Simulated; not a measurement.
**Is this Zn₃Se stable against decomposition?**

Theory: DFT PBE, scalar-relativistic, plane waves, PAW. Settings: cutoff 420 eV, Γ-centred meshes spaced at most about 0.3 Å⁻¹, and about 0.25 Å⁻¹ or finer for metals (2π included), Gaussian smearing. No spin polarisation.

Formation energies are uncorrected and refer to the elements' standard structures at the same level.

All energies are static (0 K, no zero-point motion). The reference form of Se is held partly by dispersion forces, which this level lacks.

The competitors are the elements and 2 reference phases of this chemical system (from databases or known types: ZnSe, ZnSe2), relaxed at the same level; other known phases may be missing.

The candidate was reached from: Ta3Au type (Pm-3n).

```
Zn Se
1.0
     5.28231    0.00000    0.00000
     0.00000    5.28231    0.00000
     0.00000    0.00000    5.28231
Zn Se
6 2
Direct
  0.00000 0.50000 0.25000
  0.00000 0.50000 0.75000
  0.25000 0.00000 0.50000
  0.75000 0.00000 0.50000
  0.50000 0.75000 0.00000
  0.50000 0.25000 0.00000
  0.00000 0.00000 0.00000
  0.50000 0.50000 0.50000
```

**Question.** Is it stable, and against what?

**Answer.** Not stable. Its formation energy is 0.199 eV/atom. The lowest competing mixture at this composition is this:

```csv
phase,space group,source,share of atoms,ΔE_f (eV/atom)
Zn,-,element,0.5000,-0.0039
ZnSe,F-43m (No. 216),Materials Project,0.5000,-0.713
```

The lowest database cell of Zn (-0.0039) lies slightly below the reference, hence the non-zero entry.

The mixture lies at -0.358 eV/atom, and the candidate lies 0.56 eV/atom above it. The candidate matches no cell in the subsets of the Crystallography Open Database and the Materials Project at hand. The margin is far too high for a likely synthesis.
